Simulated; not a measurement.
## Formation energy of ThTi3

The computed numbers are results of PBEsol, scalar-relativistic (no spin polarisation) in a plane-wave PAW code at 420 eV, Γ-centred 10×10×10 mesh, 0.05 eV Gaussian smearing. The datasets are the program's generated set soft_2.

The chain of runs began from a structure of the Materials Project database, expanded in volume; all values here are this work's own. Such entries can be computed or ordered models and not known phases.

Symmetry: I4/mmm, No. 139, tetragonal system. The conventional cell has a = 4.593 Å, b = 4.593 Å, c = 7.333 Å, α = 90.00°, β = 90.00°, γ = 90.00°. Th (site symmetry 4/mmm) has 12 Ti at 2.94 to 3.25 Å as nearest neighbours. Around Ti (site symmetry -4m2) lie 4 Th at 2.94 Å and 8 Ti at 2.94 to 3.25 Å. Around Ti (site symmetry 4/mmm) lie 8 Ti at 2.94 Å and 4 Th at 3.25 Å. (Neighbours are counted to 15 % beyond the shortest distance.)

The elements were computed in their standard states with the same datasets, cutoff and functional (metals past bismuth relaxed, though not below 94.5 % of their measured volumes, the rest of the way estimated from pressure and bulk modulus). Total energies depend on the potentials used, so only differences within one code and one set of settings carry meaning.

Energy of the relaxed cell (4 atoms, smearing extrapolated to zero): -20477.295 eV. Elements, in eV/atom: Th -13056.138, Ti -2473.896.

**Question.** What is the formation energy?

**Answer.** [-20477.295 − (1 × -13056.138 + 3 × -2473.896)] / 4 = 0.13 eV/atom, or 13 kJ per mole of atoms.

The value is for 0 K, without zero-point energy. A positive value means that this structure is unstable even against the elements at this level.

These numbers lack spin–orbit coupling.

The PBEsol single point behind this (4 atoms in its input) took 18 s of wall time on 4 threads (processor not recorded). Launch command: `dft run input.yaml --threads 4 --pin off --max-ram 4096MiB --backend cpu --events-out ev --progress --plain --runs-dir out`. The program was a development build.
